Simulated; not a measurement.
Ag (A15 (β-W type), Pm-3n) at seven volumes, r²SCAN (plane waves, PAW), scaled uniformly. One row is withheld.

```csv
V (Å³/atom),P (GPa)
16.240,11.84
16.775,?
17.310,3.19
17.846,0.00
18.381,-2.61
18.917,-4.74
19.452,-6.48
```

**Question.** Fit the shown pressures and predict the withheld one.

**Answer.** P = (3/2)B₀(x^(7/2) − x^(5/2))[1 + (3/4)(B′ − 4)(x − 1)] with x = (V₀/V)^(2/3). Least squares on the six rows gives V₀ = 17.846 Å³/atom, B₀ = 96.1 GPa, B′ = 5.69. At V = 16.775, x = 1.0421 and P = 7.09 GPa. The run itself gave 7.08 GPa.

The start of the workflow was typed in or built on a structure type; neither database checked (COD, Materials Project) lists it. It is not the phase usual at ambient conditions (space group No. 225). The r²SCAN relaxation kept the symmetry of its start. At this level the phase is mechanically unstable. No spin polarisation was allowed.

Potentials: the earlier of the program's two PAW sets.
